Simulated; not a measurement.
TiCo₃ and its competing phases

Method: DFT PBE, scalar-relativistic, plane waves, PAW. All cells share a 420 eV cutoff and Γ-centred k meshes spaced at most about 0.3 Å⁻¹ (about 0.25 or finer for metals, 2π included). Spin is collinear.

Energies over the elements count from the elements' standard structures at the same level, with no fitted energy shifts.

All energies are static (0 K, no zero-point motion). The magnetic state reached may not be the lowest.

The competitors are the elements and 5 reference phases of this chemical system (from databases or known types: Ti2Co, Ti3Co, TiCo, TiCo2, TiCo3), relaxed at the same level; other known phases may be missing.

The candidate was reached from: random cell.

```cif
data_structure
_symmetry_space_group_name_H-M 'P 1'
_symmetry_Int_Tables_number 1
_cell_length_a 3.0197
_cell_length_b 3.0197
_cell_length_c 5.3083
_cell_angle_alpha 90.000
_cell_angle_beta 90.000
_cell_angle_gamma 90.000
_cell_volume 48.40
loop_
_atom_site_label
_atom_site_type_symbol
_atom_site_fract_x
_atom_site_fract_y
_atom_site_fract_z
_atom_site_occupancy
Ti1 Ti 0.00000 0.00000 0.50000 1
Co1 Co 0.50000 0.50000 0.76411 1
Co2 Co 0.50000 0.50000 0.23589 1
Co3 Co 0.00000 0.00000 0.00000 1
```

Question: Is it stable, and against what?

Answer: Not the lowest form: another structure of the same formula lies lower. Its formation energy is -0.135 eV/atom. The lowest competing phase at this composition is this:

```tsv
phase	space group	source	share of atoms	ΔE_f (eV/atom)
TiCo3	Pm-3m (No. 221)	COD	1.0000	-0.261
```

The candidate lies 126 meV/atom above this phase. The candidate matches no cell in the subsets of the Crystallography Open Database and the Materials Project at hand. It is metastable at best. Whether it is a true minimum wasn't tested by phonons. It carries opposed, unequal moments (Ti -0.3, Co +1.4 μB) on the magnetic atoms, averaged by element; signs in the order of the file − + + +.
